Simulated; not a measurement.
Question: Each is relaxed and computed with DFT-r²SCAN with PAW potentials. Which is the only one with a gap?
A. Ba3In2O5F2, I4/mmm (Pearson symbol tI24)
B. Ti3InC, anti-perovskite
C. HfCuGe, I4/mmm (Hf on 4e, Cu on 4c, Ge on 4e)
D. La2InGe2, P4/mbm (La on 4h, In on 2a, Ge on 4g)

Answer: A, Ba3In2O5F2, I4/mmm (Pearson symbol tI24). Ba3In2O5F2: gap 2.42 eV (indirect); La2InGe2: metal; HfCuGe: metal; Ti3InC: metal. Standing as an ambient phase not checked: Ba3In2O5F2, I4/mmm (Pearson symbol tI24); La2InGe2, P4/mbm (La on 4h, In on 2a, Ge on 4g); HfCuGe, I4/mmm (Hf on 4e, Cu on 4c, Ge on 4e); Ti3InC, anti-perovskite. All cells were relaxed under the symmetry of their starts (and spin orders); stability against distortions was not tested throughout. Rows with no word on spin ran without spin polarisation. Spin–orbit coupling is left out wherever it is not named.

Potentials: the later of the program's two PAW sets.
